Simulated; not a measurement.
**ScIr: frozen-core PAW against all-electron methods**

```
Sc Ir
1.0
     3.20600    0.00000    0.00000
     0.00000    3.20600    0.00000
     0.00000    0.00000    3.20600
Sc Ir
1 1
Direct
  0.50000 0.50000 0.50000
  0.00000 0.00000 0.00000
```

Atom numbers follow the list: Sc1, Ir2.

The cell is COD entry 1537629, as deposited and not checked against the literature; nothing was relaxed.

Spin–orbit coupling is left out, though it moves levels of the heavy atoms by tenths of an eV or more.

Levels of theory: DFT, PBEsol, PAW with the program's default frozen-core files, scalar-relativistic; DFT, PBEsol, all-electron LAPW, scalar-relativistic.

For PAW: a Γ-centred 10×10×10 k mesh, Fermi–Dirac smearing of 0.05 eV, cutoff 420 eV, no spin polarisation; the PAW files were made with PBE, and the program remakes their frozen cores for this functional. LAPW targets a basis error of 0.25 meV/atom. The runs share mesh, smearing and spin set-up. Plane-wave (PAW) pressures include the program's estimate of the Pulay term.

Stress and pressure are positive in compression.

Levels count from the Fermi level.

```
                      quantity     PAW    LAPW
                pressure (GPa)   -2.85   -2.84
highest filled level at R (eV)  -0.216  -0.216
highest filled level at X (eV)  -1.272  -1.274
  lowest empty level at X (eV)   0.145   0.144
highest filled level at M (eV)  -0.294  -0.294
  lowest empty level at M (eV)   0.302   0.302
```

Timing: of two timed runs behind this (inputs of 2 atoms), the shorter took 1.9 s of wall time and the longer 8.3 s, on one thread (processor not recorded). The program was a development build.
